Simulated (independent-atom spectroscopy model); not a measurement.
# X-ray reflectivity of V / SiC / Si

Model calculation of the specular X-ray reflectivity by Parratt recursion with Névot-Croce roughness and Henke factors; no beam divergence or background; θ is the grazing angle of incidence, not 2θ. Photon energy 8047.8 eV; layers from the top.

```csv
layer,density (g/cm³),thickness (nm),roughness of its top (nm)
V,5.32,25.9,0.12
SiC,3.1,6.74,0.64
Si,2.33,substrate,0.21
```

| θ (°) | log₁₀ R |
| --- | --- |
| 0.08 | -0.02 |
| 0.11 | -0.03 |
| 0.14 | -0.04 |
| 0.17 | -0.05 |
| 0.2 | -0.07 |
| 0.23 | -0.09 |
| 0.26 | -0.12 |
| 0.29 | -0.18 |
| 0.32 | -0.35 |
| 0.35 | -0.85 |
| 0.38 | -1.09 |
| 0.41 | -1.17 |
| 0.44 | -1.43 |
| 0.47 | -1.81 |
| 0.5 | -1.85 |
| 0.53 | -1.73 |
| 0.56 | -1.84 |
| 0.59 | -2.27 |
| 0.62 | -2.54 |
| 0.65 | -2.22 |
| 0.68 | -2.15 |
| 0.71 | -2.40 |
| 0.74 | -2.89 |
| 0.77 | -2.82 |
| 0.8 | -2.58 |
| 0.83 | -2.61 |
| 0.86 | -2.85 |
| 0.89 | -3.11 |
| 0.92 | -3.08 |
| 0.95 | -3.02 |
| 0.98 | -3.05 |
| 1.01 | -3.10 |
| 1.04 | -3.19 |
| 1.07 | -3.36 |
| 1.1 | -3.49 |
| 1.13 | -3.38 |
| 1.16 | -3.25 |
| 1.19 | -3.32 |
| 1.22 | -3.61 |
| 1.25 | -3.86 |
| 1.28 | -3.60 |
| 1.31 | -3.44 |
| 1.34 | -3.53 |
| 1.37 | -3.84 |
| 1.4 | -4.02 |
| 1.43 | -3.80 |
| 1.46 | -3.70 |
| 1.49 | -3.80 |
| 1.52 | -4.00 |
| 1.55 | -4.04 |
| 1.58 | -3.98 |
| 1.61 | -4.01 |
| 1.64 | -4.08 |
| 1.67 | -4.08 |
| 1.7 | -4.06 |
| 1.73 | -4.15 |
| 1.76 | -4.31 |
| 1.79 | -4.30 |
| 1.82 | -4.16 |
| 1.85 | -4.15 |

The reflectivity stays below one half from 0.32° on. Away from its ends the grid shows 9 minima deeper than 0.02 in log₁₀ R, and log₁₀ R is -4.1 at 1.85°.
